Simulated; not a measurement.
Relaxed-ion elastic tensor of PRu (CsCl type, Pm-3m) in GPa (Voigt order), DFT-PBEsol with PAW potentials; density 8.85 g/cm³, 12.39 Å³ per atom.

```
386  209  209  0.0  0.0  0.0
209  386  209  0.0  0.0  0.0
209  209  386  0.0  0.0  0.0
0.0  0.0  0.0  127  0.0  0.0
0.0  0.0  0.0  0.0  127  0.0
0.0  0.0  0.0  0.0  0.0  127
```

Q: Is the crystal mechanically stable?

A: Yes: the smallest eigenvalue of C is 127 GPa.

Q: Work out the Voigt, Reuss and Hill averages.

A: K_V = 268, K_R = 268, K_H = 268; G_V = 111, G_R = 108, G_H = 110 GPa.

Q: Give Young's modulus, Poisson's ratio, Pugh's ratio and the universal anisotropy index.

A: E = 9KG/(3K + G) = 290 GPa; ν = 0.32; K/G = 2.44 (ductile by the Pugh limit of 1.75); A_U = 5G_V/G_R + K_V/K_R − 6 = 0.16.

Q: Estimate the sound speeds and the Debye temperature.

A: v_l = √((K + 4G/3)/ρ) = 6840 m/s, v_t = √(G/ρ) = 3520 m/s, mean 3940 m/s; Θ = (h/k)(3n/4πV)^(1/3) v_m = 507 K.

Q: Give the Zener ratio and Young's modulus along [100], [110] and [111].

A: A = 2C44/(C11 − C12) = 1.44; 1/E = S11 − 2(S11 − S12 − S44/2)Γ with Γ = 0, 1/4, 1/3 gives 239, 300, 329 GPa.

The cell is a constructed one: a structure type filled with these elements; neither database checked (COD, Materials Project) lists it. Its standing as an ambient phase is unchecked. The PBEsol relaxation kept the symmetry of its start; its stability against distortions is not shown here. No spin polarisation was allowed. As this level gives no gap, shear constants depend on the k-mesh and smearing (Fermi–Dirac, 0.1 eV here). On the denser mesh and wider smearing of the elastic run this cell carries a stress of 0.5 GPa.

Potentials: the earlier of the program's two PAW sets. The files were generated under PBE; for other functionals the program regenerates the frozen cores, and for LDA and PBEsol the local potential too.
